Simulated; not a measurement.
Consider the following.

YN:
```yaml
crystal:
  lattice:
    - [0.00000, 2.44791, 2.44791]
    - [2.44791, 0.00000, 2.44791]
    - [2.44791, 2.44791, 0.00000]
  atoms:
    - { symbol: N, position: [0.00000, 0.00000, 0.00000] }
    - { symbol: Y, position: [0.50000, 0.50000, 0.50000] }
```

This is the r²SCAN-relaxed structure.

Question: All from r²SCAN (plane waves, PAW), unless another level is named. Predict the Bader charges.

Answer: N -1.97, Y +1.97 e.

Space group Fm-3m (rock salt). The cell was relaxed with r²SCAN under the symmetry of its start. The run is not spin-polarised.

Potentials: the later of the program's two PAW sets.
